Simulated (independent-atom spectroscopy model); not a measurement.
X-ray reflectivity of Fe / Si

Model calculation of the specular X-ray reflectivity by Parratt recursion with Névot-Croce roughness and Henke factors; no beam divergence or background; θ is the grazing angle of incidence, not 2θ. Photon energy 17479.3 eV; layers from the top.

```
layer  density (g/cm³)  thickness (nm)  roughness of its top (nm)
   Fe             6.86            7.68                       0.76
   Si             2.33       substrate                       0.65
```

```
θ (°)  log₁₀ R
  0.1    -0.03
 0.15    -0.26
  0.2    -0.68
 0.25    -1.44
  0.3    -2.87
 0.35    -2.76
  0.4    -2.56
 0.45    -2.82
  0.5    -3.46
 0.55    -5.10
  0.6    -4.23
 0.65    -4.01
  0.7    -4.23
 0.75    -4.81
  0.8    -6.41
 0.85    -5.75
  0.9    -5.44
 0.95    -5.61
    1    -6.12
 1.05    -7.18
  1.1    -7.32
 1.15    -6.97
  1.2    -7.10
 1.25    -7.54
  1.3    -8.28
 1.35    -8.74
  1.4    -8.60
 1.45    -8.73
```

The reflectivity stays below one half from 0.2° on. Away from its ends the grid shows 5 minima deeper than 0.02 in log₁₀ R, and log₁₀ R is -8.7 at 1.45°.
